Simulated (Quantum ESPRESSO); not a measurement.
**K2TeCl6 (Fm-3m) under strain**

```yaml
crystal:
  lattice:
    - [0.00000, 5.07338, 5.07338]
    - [5.07338, 0.00000, 5.07338]
    - [5.07338, 5.07338, 0.00000]
  atoms:
    - { symbol: K, position: [0.75000, 0.75000, 0.75000] }
    - { symbol: K, position: [0.25000, 0.25000, 0.25000] }
    - { symbol: Te, position: [0.00000, 0.00000, 0.00000] }
    - { symbol: Cl, position: [0.25052, 0.25052, 0.74948] }
    - { symbol: Cl, position: [0.74948, 0.74948, 0.25052] }
    - { symbol: Cl, position: [0.74948, 0.25052, 0.25052] }
    - { symbol: Cl, position: [0.25052, 0.74948, 0.74948] }
    - { symbol: Cl, position: [0.25052, 0.74948, 0.25052] }
    - { symbol: Cl, position: [0.74948, 0.25052, 0.74948] }
```
The geometry is a computed Materials Project entry, not a measured one. It is K2TeCl6 in Fm-3m; whether this form has been observed was not checked. Stability against distortions was not tested. Forces on the atoms reach 0.16 eV/Å at this level.

Isotropic strain: all lattice vectors are scaled together, so the volume changes by about three times as much; fractional positions kept.

Method: field gradients by PBE PAW (JTH datasets; density from pw.x of a modified build of Quantum ESPRESSO, gradients reconstructed from it by a script), 25 Ha, k-mesh 4×4×4 through Γ. Values are those of the named site's first atom. Cores are frozen. Against all-electron runs on small test molecules, this scheme's |Vzz| missed by +10 % on K, −3 to −9 % on Cl. Te had no test against all-electron runs. Spin–orbit coupling is left out, a limit on Te.

Unchanged cell: Vzz Cl (a.u.) = 1.587.

**Question.** How do these values move along the path (lattice scale factor: 0.98, 1.02)?

**Answer.** 
| lattice scale factor | Vzz Cl (a.u.) |
|---|---|
| 0.98 | 1.486 |
| 1 | 1.587 |
| 1.02 | 1.687 |
